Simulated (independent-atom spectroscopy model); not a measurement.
X-ray reflectivity of Sn / Si

Simulated: specular X-ray reflectivity by Parratt recursion with Névot-Croce roughness and Henke factors; no beam divergence or background; θ is the grazing angle of incidence, not 2θ. Photon energy 8047.8 eV; layers from the top.

| layer | density (g/cm³) | thickness (nm) | roughness of its top (nm) |
| --- | --- | --- | --- |
| Sn | 6.93 | 1.65 | 0.55 |
| Si | 2.33 | substrate | 0.46 |

(θ (°), log₁₀ R): (0.100, -0.03), (0.150, -0.05), (0.200, -0.09), (0.250, -0.75), (0.300, -1.15), (0.350, -1.40), (0.400, -1.60), (0.450, -1.75), (0.500, -1.89), (0.550, -2.01), (0.600, -2.12), (0.650, -2.23), (0.700, -2.33), (0.750, -2.42), (0.800, -2.52), (0.850, -2.61), (0.900, -2.70), (0.950, -2.79), (1.000, -2.88), (1.050, -2.97), (1.100, -3.06), (1.150, -3.15), (1.200, -3.24), (1.250, -3.33), (1.300, -3.42), (1.350, -3.51), (1.400, -3.61), (1.450, -3.71), (1.500, -3.81), (1.550, -3.91), (1.600, -4.01), (1.650, -4.12), (1.700, -4.23), (1.750, -4.34), (1.800, -4.45), (1.850, -4.57), (1.900, -4.70), (1.950, -4.82), (2.000, -4.96), (2.050, -5.09), (2.100, -5.24), (2.150, -5.39), (2.200, -5.54), (2.250, -5.71), (2.300, -5.89), (2.350, -6.08), (2.400, -6.29), (2.450, -6.52), (2.500, -6.78), (2.550, -7.07), (2.600, -7.42), (2.650, -7.82), (2.700, -8.14), (2.750, -8.11), (2.800, -7.89), (2.850, -7.71), (2.900, -7.59), (2.950, -7.50), (3.000, -7.45), (3.050, -7.42)

The reflectivity stays below one half from 0.25° on. Away from its ends the grid shows 1 minimum deeper than 0.02 in log₁₀ R, and log₁₀ R is -7.4 at 3.05°.
